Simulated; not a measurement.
Here is the system:

Cd2TeSe:
Space group R3m, hexagonal axes (No. 160); a = b = 4.4461 Å, c = 21.7773 Å, α = β = 90.00°, γ = 120.00°

```
atom  site  symmetry       x       y       z
----  ----  --------  ------  ------  ------
Cd      3a        3m  0.0000  0.0000  0.9948
Cd      3a        3m  0.0000  0.0000  0.5051
Te      3a        3m  0.0000  0.0000  0.3761
Se      3a        3m  0.0000  0.0000  0.8740
```
(The calculation used a cell of 4 atoms; values per cell refer to that cell.)

This is the PBEsol-relaxed structure.

Q: All from the unnamed program at the PBEsol level (PAW), unless another level is named. Give the electronic dielectric constant ε∞ (DFPT).

A: 10.2 (xx = yy), 9.22 (zz).

Q: Next, the Born charges (a third of the trace)?

A: Cd +2.19 to +2.29, Te -2.07, Se -2.41 e.

The workflow started from a Materials Project entry (that database holds measured and hypothetical structures alike); the Crystallography Open Database copy checked does not list it. Its standing as an ambient phase is unchecked. The PBEsol relaxation kept the symmetry of its start; of distortions, only those at the zone centre were tested. Scalar-relativistic: spin–orbit coupling is off unless named, which matters more the heavier the elements.

Potentials: the later of the program's two PAW sets.
